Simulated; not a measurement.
FeS2:
```cif
data_Fe2S4
_chemical_formula_sum 'Fe2 S4'
_space_group_name_H-M_alt 'P 1'
_space_group_IT_number 1
_cell_length_a 4.43087
_cell_length_b 5.40053
_cell_length_c 3.37926
_cell_angle_alpha 90.000
_cell_angle_beta 90.000
_cell_angle_gamma 90.000
loop_
_space_group_symop_operation_xyz
  'x, y, z'
loop_
_atom_site_label
_atom_site_type_symbol
_atom_site_fract_x
_atom_site_fract_y
_atom_site_fract_z
_atom_site_occupancy
Fe1 Fe 0.00000 0.00000 0.00000 1
Fe2 Fe 0.50000 0.50000 0.50000 1
S1 S 0.20095 0.37783 0.00000 1
S2 S 0.70095 0.12217 0.50000 1
S3 S 0.29905 0.87783 0.50000 1
S4 S 0.79905 0.62217 0.00000 1
```

Relaxed with r²SCAN.

**Question.** Which orbitals make up the states near the band edges in plane-wave PAW r²SCAN?

**Answer.** Top 1 eV of the valence band: Fe 3d 86 %, S 3p 10 %. Bottom 1 eV of the conduction band: Fe 3d 52 %, S 3p 36 %, S 3s 8 %. Projections are on Löwdin-orthogonalised atomic valence shells; empty p or d shells of many metals are not among them.

**Question.** Tabulate the density of states.

**Answer.** States/eV per cell of 6 atoms, in 0.25 eV bins, energy from the valence-band maximum.

| E (eV) | total | S 3p | Fe 3d | S 3s |
|---|---|---|---|---|
| -7.85 | 1.04 | 0.89 | 0.07 | 0.01 |
| -7.60 | 3.04 | 2.58 | 0.23 | 0.07 |
| -7.35 | 4.56 | 3.82 | 0.38 | 0.12 |
| -7.10 | 3.06 | 2.49 | 0.30 | 0.11 |
| -6.85 | 3.40 | 2.69 | 0.40 | 0.15 |
| -6.60 | 1.78 | 1.37 | 0.22 | 0.08 |
| -6.35 | 2.54 | 2.00 | 0.23 | 0.11 |
| -6.10 | 2.52 | 1.95 | 0.31 | 0.14 |
| -5.85 | 2.47 | 1.88 | 0.35 | 0.14 |
| -5.60 | 2.90 | 2.19 | 0.46 | 0.14 |
| -5.35 | 2.45 | 1.83 | 0.42 | 0.10 |
| -5.10 | 3.03 | 2.25 | 0.57 | 0.10 |
| -4.85 | 3.44 | 2.56 | 0.69 | 0.09 |
| -4.60 | 4.80 | 3.49 | 1.10 | 0.08 |
| -4.35 | 5.52 | 3.88 | 1.41 | 0.10 |
| -4.10 | 4.39 | 2.98 | 1.20 | 0.08 |
| -3.85 | 4.30 | 2.83 | 1.25 | 0.08 |
| -3.60 | 4.89 | 3.24 | 1.40 | 0.09 |
| -3.35 | 4.35 | 2.96 | 1.15 | 0.08 |
| -3.10 | 4.10 | 2.94 | 0.95 | 0.07 |
| -2.85 | 4.75 | 3.46 | 1.06 | 0.07 |
| -2.60 | 3.19 | 2.24 | 0.80 | 0.04 |
| -2.35 | 1.67 | 1.08 | 0.50 | 0.02 |
| -2.10 | 1.07 | 0.66 | 0.36 | 0.01 |
| -1.85 | 0.69 | 0.40 | 0.26 | 0.00 |
| -1.60 | 4.17 | 0.98 | 2.97 | 0.07 |
| -1.35 | 7.93 | 1.40 | 6.11 | 0.10 |
| -1.10 | 7.13 | 0.77 | 6.01 | 0.05 |
| -0.85 | 12.95 | 0.88 | 11.55 | 0.06 |
| -0.60 | 6.05 | 0.52 | 5.33 | 0.03 |
| -0.35 | 7.95 | 1.10 | 6.58 | 0.04 |
| -0.10 | 1.87 | 0.44 | 1.35 | 0.01 |
| 0.15 | 0.00 | 0.00 | 0.00 | 0.00 |
| 0.40 | 0.00 | 0.00 | 0.00 | 0.00 |
| 0.65 | 0.00 | 0.00 | 0.00 | 0.00 |
| 0.90 | 0.00 | 0.00 | 0.00 | 0.00 |
| 1.15 | 0.00 | 0.00 | 0.00 | 0.00 |
| 1.40 | 1.31 | 0.34 | 0.78 | 0.15 |
| 1.65 | 6.31 | 1.89 | 3.57 | 0.62 |
| 1.90 | 7.24 | 2.52 | 3.86 | 0.57 |
| 2.15 | 6.32 | 2.74 | 2.95 | 0.33 |
| 2.40 | 6.07 | 3.01 | 2.50 | 0.26 |
| 2.65 | 4.27 | 2.31 | 1.58 | 0.16 |
| 2.90 | 3.14 | 1.82 | 1.06 | 0.08 |
| 3.15 | 5.72 | 3.40 | 1.91 | 0.09 |
| 3.40 | 5.03 | 3.07 | 1.65 | 0.06 |
| 3.65 | 2.02 | 1.11 | 0.79 | 0.02 |
| 3.90 | 0.57 | 0.31 | 0.23 | 0.01 |
| 4.15 | 0.00 | 0.00 | 0.00 | 0.00 |
| 4.40 | 0.00 | 0.00 | 0.00 | 0.00 |
| 4.65 | 0.00 | 0.00 | 0.00 | 0.00 |
| 4.90 | 0.00 | 0.00 | 0.00 | 0.00 |
| 5.15 | 0.00 | 0.00 | 0.00 | 0.00 |
| 5.40 | 0.00 | 0.00 | 0.00 | 0.00 |
| 5.65 | 0.23 | 0.02 | 0.01 | 0.00 |
| 5.90 | 0.72 | 0.06 | 0.02 | 0.01 |
| 6.15 | 0.99 | 0.08 | 0.03 | 0.02 |

Space group Pnnm. Symmetry was held in the r²SCAN relaxation; of distortions, only those at the zone centre were tested. The workflow began spin-polarised and lost its moments.

Potentials: the later of the program's two PAW sets.
